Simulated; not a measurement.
An input:

Input:
```yaml
crystal:
  lattice:
    - [4.1199336852, 0.0, 0.0]
    - [-2.0599668426, 3.5679672333, 0.0]
    - [0.0, 0.0, 4.9742444099]
  atoms:
    - { symbol: Cu, position: [0.0, 0.0, 0.0] }
    - { symbol: Cu, position: [0.0, 0.0, 0.5] }
    - { symbol: Sn, position: [0.3333333333, 0.6666666667, 0.25] }
    - { symbol: Sn, position: [0.6666666667, 0.3333333333, 0.75] }
kpoints:
  mp_grid: { grid: [12, 12, 8] }
basis: { xc_grid: 2 }
hamiltonian:
  xc: pbesol
  pseudopotentials: { kind: paw }
scf:
  occupations: { method: gaussian, width: 0.1 }
relax:
  f_tol: 0.002
  max_steps: 60
  cell: { stress_tol: 0.015 }
output: { eigenvalues: true }
```

Problem. How many symmetry operations and irreducible k-points will the run report?

Solution. 24 operations, 95 of 1152 k-points.

Problem. With a cutoff of 420 eV, how many plane waves at Γ?

Solution. 1397.

It took around 50 core-seconds (rough) on shared server cores.

Space group P6_3/mmc (NiAs type). The first step of the workflow began from a Materials Project structure, measured or hypothetical; the Crystallography Open Database files this formula in space group No. 194, but the cells were not matched. Its standing as an ambient phase is unchecked. The cell was relaxed with PBEsol under the symmetry of its start; whether a distortion lowers the energy is not shown. The run is not spin-polarised. Spin–orbit coupling is left out wherever it is not named.

Potentials: the later of the program's two PAW sets.

The program is a plane-wave DFT code.
